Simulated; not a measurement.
# Formation energy of AlB2-type PaGe₂

The computed numbers are results of PBEsol, scalar-relativistic (collinear spin) in a plane-wave PAW code at 420 eV, Γ-centred 8×8×8 mesh, 0.05 eV Gaussian smearing; PAW files: the program's generated set soft_2.

The structure was built from a prototype; whether the compound forms in it isn't claimed.

Symmetry: P6/mmm, No. 191, hexagonal system. The conventional cell has a = 4.308 Å, b = 4.308 Å, c = 3.752 Å, α = 90.00°, β = 90.00°, γ = 120.00°. Pa (site symmetry 6/mmm) has 12 Ge at 3.12 Å as nearest neighbours. Ge (site symmetry -6m2) is surrounded by 3 Ge at 2.49 Å. (Shells end 15 % past the nearest neighbour.)

The elements were computed in their standard states with the same datasets, cutoff and functional (metals past bismuth relaxed, though not below 94.5 % of their measured volumes, the rest of the way estimated from pressure and bulk modulus). Absolute energies hang on the potentials; compare differences alone.

Energy of the relaxed cell (3 atoms, smearing extrapolated to zero): -21974.842 eV. Elements, in eV/atom: Pa -13466.883, Ge -4253.497.

**Question.** What is the formation energy?

**Answer.** [-21974.842 − (1 × -13466.883 + 2 × -4253.497)] / 3 = -0.32 eV/atom, or -31 kJ per mole of atoms.

The value is for 0 K, without zero-point energy. A negative value shows stability against the elements alone, not against other compounds or structures.

The calculation's cell holds 41 valence electrons, an odd number. Without magnetic order each band takes two, so one stays part-filled and the crystal must be a metal. (Only strong correlation, outside this picture, could make a Mott insulator of it.)

No spin–orbit coupling, a notable omission for heavy elements. The starting moments died out; a magnetic state reached from other starts isn't excluded.

Cost: 5 of the runs behind this (inputs of 3 atoms) took 9 to 11 s of wall time each (median 11 s), on 4 threads of Arm Neoverse V2. Launch command: `dft run input.yaml --threads 4 --pin off --max-ram 4096MiB --backend cpu --events-out ev --progress --plain --runs-dir out`. The hosts were shared, so the times are rough. The program was a development build.
